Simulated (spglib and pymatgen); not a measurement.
Al3Ni2 structure problem

```
CELL_PARAMETERS angstrom
      3.99420     0.00000     0.00000
     -1.99710     3.45908     0.00000
      0.00000     0.00000     4.88086
ATOMIC_POSITIONS crystal
  Al 0.00000 0.00000 0.00000
  Al 0.33333 0.66667 0.64808
  Al 0.66667 0.33333 0.35192
  Ni 0.33333 0.66667 0.14657
  Ni 0.66667 0.33333 0.85343
```

Question: Give the reciprocal lattice vectors (with 2π) and the volume of the Brillouin zone.

Answer: rows in 1/Å:
```
1.5731  0.9082  0.0000
0.0000  1.8164  0.0000
0.0000  0.0000  1.2873
```

Zone volume 3.678 Å⁻³.

Question: Reduce the Γ-centred 12×12×6 Monkhorst–Pack mesh by symmetry and time reversal: how many points are left?

Answer: 100 of 864.

Question: Give a standard band path and its points in this reciprocal basis.

Answer: Several could match; the one computed here: the path of Hinuma et al. (seekpath, lattice type hP2): Γ–M, M–K, K–Γ, Γ–A, A–L, L–H, H–A, L–M, H–K.

```json
[
 {"point": "Γ", "k1": "0.0000", "k2": "0.0000", "k3": "0.0000"},
 {"point": "M", "k1": "0.5000", "k2": "0.0000", "k3": "0.0000"},
 {"point": "K", "k1": "0.3333", "k2": "0.3333", "k3": "0.0000"},
 {"point": "A", "k1": "0.0000", "k2": "0.0000", "k3": "0.5000"},
 {"point": "L", "k1": "0.5000", "k2": "0.0000", "k3": "0.5000"},
 {"point": "H", "k1": "0.3333", "k2": "0.3333", "k3": "0.5000"}
]
```

Structure: Materials Project mp-1057, relaxed with DFT. Analysis: spglib and pymatgen, 0.01 Å.
